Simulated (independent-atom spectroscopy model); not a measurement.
# Angle-resolved photoemission from 0.43 nm ZnSe on SiO₂

Model calculation of the angle-resolved photoelectron peak ratio of a uniform film on a substrate, with effective attenuation lengths from TPP-2M inelastic mean free paths (nominal band gaps) corrected for elastic scattering by the single-scattering albedo, Dirac-Hartree-Slater cross sections, magic-angle geometry in the dipole approximation. Angles are from the surface normal. Film ZnSe (4.86 g/cm³) on SiO₂ (2.2 g/cm³), photon energy 9251.7 eV, peaks Se 2s (film) and Si 1s (substrate).

Attenuation lengths: 9.75 nm for the film peak in the film, 9.53 nm for the substrate peak in the film and 15.2 nm in the substrate.

The ratio is R = R∞·[1 − exp(−d/(L_f cos θ))]/exp(−d/(L_s cos θ)), with L_f and L_s the first two lengths and R∞ = 0.9325 the ratio of the bulk signals, which holds the third.

```
emission angle (°)  film/substrate ratio
                 0                0.0421
                10                0.0428
                20                0.0449
                30                0.0488
                40                0.0553
                45                0.0601
                50                0.0663
                55                0.0747
```
